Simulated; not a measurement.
Here is the system:

BaTiO₃:
```xyz
5
Lattice="0.0000 2.8908 -2.9160 0.0000 2.8908 2.9160 3.9721 0.0000 0.0000" Properties=species:S:1:pos:R:3 pbc="T T T"
Ba     0.0000     2.8908    -2.8674
Ti     1.9861     2.8908     0.1429
O      1.9861     4.2874     1.3503
O      1.9861     1.4941     1.3503
O      0.0000     2.8908    -0.0934
```

This is the PBE-relaxed structure. x, y and z are the axes in which the lattice vectors are written.

Question: All from DFT-PBE with PAW potentials, unless another level is named. Predict the band gap.

Answer: 2.39 eV (indirect).

Question: Predict the formation energy from the elements (no fitted shifts).

Answer: -3.09 eV/atom.

Question: Predict the smallest direct gap on the standard path.

Answer: 2.90 eV.

Question: Predict the conduction-band minimum.

Answer: at Γ.

Question: And the valence-band maximum?

Answer: at T (k = 0.500, 0.500, 0.500).

Space group Amm2. This is a known low-temperature phase of the composition, computed here at zero pressure and temperature. The cell was relaxed with PBE under the symmetry of its start; its stability against distortions is not shown here. The run is not spin-polarised. The references are the lowest solids computed at this level, not always the standard phases (solids in place of the gases). Spin–orbit coupling is left out wherever it is not named.

Potentials: the later of the program's two PAW sets.
